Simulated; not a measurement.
### Question
Each is relaxed and computed with plane-wave PAW PBE. Which is the only metal?
A. HfSi, I4_1md (Hf on 4a, Si on 4a)
B. HfSiO4, I4_1/amd (Hf on 4a, Si on 4b, O on 16h)
C. SiC, wurtzite
D. HfO2, fluorite

### Answer
A, HfSi, I4_1md (Hf on 4a, Si on 4a). HfSi: metal; HfSiO4: gap 5.31 eV (indirect); SiC: gap 2.31 eV (indirect); HfO2: gap 3.75 eV (direct). Constructed cells (a structure type filled with these elements, in neither database checked): HfSi, I4_1md (Hf on 4a, Si on 4a). Not the usual ambient phase: HfO2, fluorite. All cells were relaxed under the symmetry of their starts (and spin orders); stability against distortions was not tested throughout. Rows with no word on spin ran without spin polarisation. Spin–orbit coupling is left out wherever it is not named.

Potentials: the later of the program's two PAW sets.
